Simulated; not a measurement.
**Polymorphs of Be2NiH**

The calculation used DFT PBE, scalar-relativistic, plane waves, PAW. Settings: cutoff 420 eV, Γ-centred meshes spaced at most about 0.3 Å⁻¹, and about 0.25 Å⁻¹ or finer for metals (2π included), Gaussian smearing. No spin polarisation.

Formation energies are uncorrected and refer to the elements' standard structures at the same level (H₂ as a molecule).

These are static total energies at zero pressure. Only the structures computed here compete, so a lower one can exist. With hydrogen, zero-point motion can shift formation energies by some tens of meV/atom.

Invented guesses were relaxed alike, and ends that match in structure were merged. ΔE counts from the first row. Coordination counts Be or Ni atoms around H (for each partner element, those within 1.25 times its shortest distance or 1.15 times the sum of covalent radii, where it is the nearest in units of that sum or under 1.3; the shortest distance is added where it is long for a bond). The ends were matched against large subsets of the Crystallography Open Database and the Materials Project, so a missing match doesn't prove that a structure is unreported.

```csv
#,reached from,type and space group,atoms,Å³/atom,coordination,ΔE (meV/atom),gap on mesh (eV),in databases
1,random cell,P4/mmm (No. 123),4,8.2,H 4,0,0.00,no match
2,Er2InRu type (P4/mmm),P4/mmm (No. 123),4,7.7,H 8 from 2.1 Å,34,0.00,no match
3,LiGdSe2 type (P4/mmm),P4/mmm (No. 123),4,9.0,H 6 from 2.1 Å,425,0.00,no match
```

The lowest: Space group P4/mmm (No. 123), tetragonal, a = 3.586 Å, c = 2.540 Å. Around Be lie 2 H at 1.79 Å and 4 Ni at 2.20 Å; Ni has 8 Be at 2.20 Å and 2 Ni at 2.54 Å; H is surrounded by 4 Be at 1.79 Å. Its energy over the elements is +0.14 eV/atom. The separate elements lie lower, so it is unstable against them. An observed structure of this formula, if there is one, may be missing.

```cif
data_structure
_symmetry_space_group_name_H-M 'P 1'
_symmetry_Int_Tables_number 1
_cell_length_a 3.5862
_cell_length_b 3.5862
_cell_length_c 2.5405
_cell_angle_alpha 90.000
_cell_angle_beta 90.000
_cell_angle_gamma 90.000
_cell_volume 32.67
loop_
_atom_site_label
_atom_site_type_symbol
_atom_site_fract_x
_atom_site_fract_y
_atom_site_fract_z
_atom_site_occupancy
Be1 Be 0.00000 0.50000 0.50000 1
Be2 Be 0.50000 0.00000 0.50000 1
Ni1 Ni 0.00000 0.00000 0.00000 1
H1 H 0.50000 0.50000 0.50000 1
```

The second: Space group P4/mmm (No. 123), tetragonal, a = 2.405 Å, c = 5.355 Å. Be has 4 H at 2.07 Å, 4 Ni at 2.26 Å and 5 Be at 2.38–2.41 Å; Ni has 8 Be at 2.26 Å, 4 Ni at 2.41 Å and 2 H at 2.68 Å; H has 8 Be at 2.07 Å, 4 H at 2.41 Å and 2 Ni at 2.68 Å. Counting Be or Ni atoms around H, the first has H 4 and the second has H 8 from 2.1 Å. Cells relaxed within their symmetry can be saddle points. Some candidate types were left out of the draw beforehand, so a known form may be missing.
